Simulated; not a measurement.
Raman lines of transverse zone-centre modes from plane-wave PAW PBE:

```
ω (cm⁻¹)  relative intensity
--------  ------------------
404                      1.1
502                       52
696                      6.2
808                      100
936                       45
```

Pick the material that matches.
A. SiC, P6_222 (Si on 3d, C on 3c)
B. AlN, wurtzite
C. Si3N4, Fd-3m (Si on 16c, Si on 8b, N on 32e)
D. SiC, zinc blende

C, Si3N4, Fd-3m (Si on 16c, Si on 8b, N on 32e)

Symmetry was held in the PBE relaxation.

Potentials: the later of the program's two PAW sets.
